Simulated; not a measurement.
WO$_{3}$ (ReO3 type, Pm-3m) at seven volumes, DFT-PBE with PAW potentials, scaled uniformly. One row is withheld.

| V (Å³/atom) | P (GPa) |
|---|---|
| 12.743 | 27.13 |
| 13.163 | ? |
| 13.583 | 7.59 |
| 14.003 | 0.00 |
| 14.423 | -6.44 |
| 14.843 | -11.89 |
| 15.264 | -16.49 |

**Question.** Fit the shown pressures and predict the withheld one.

**Answer.** P = (3/2)B₀(x^(7/2) − x^(5/2))[1 + (3/4)(B′ − 4)(x − 1)] with x = (V₀/V)^(2/3). Least squares on the six rows gives V₀ = 14.003 Å³/atom, B₀ = 232 GPa, B′ = 4.52. At V = 13.163, x = 1.0421 and P = 16.51 GPa. The run itself gave 16.56 GPa.

The cell is a constructed one: a structure type filled with these elements; the Crystallography Open Database copy checked does not list it. COD files the formula under space group No. 2, 14, 62, 129, 130, 191, so this cell is another polymorph or a model. Its standing as an ambient phase is unchecked. Symmetry was held in the PBE relaxation. At this level the phase is dynamically unstable (imaginary phonons). No spin polarisation was allowed. No Hubbard U is applied. Spin–orbit coupling is left out wherever it is not named.

Potentials: the later of the program's two PAW sets.
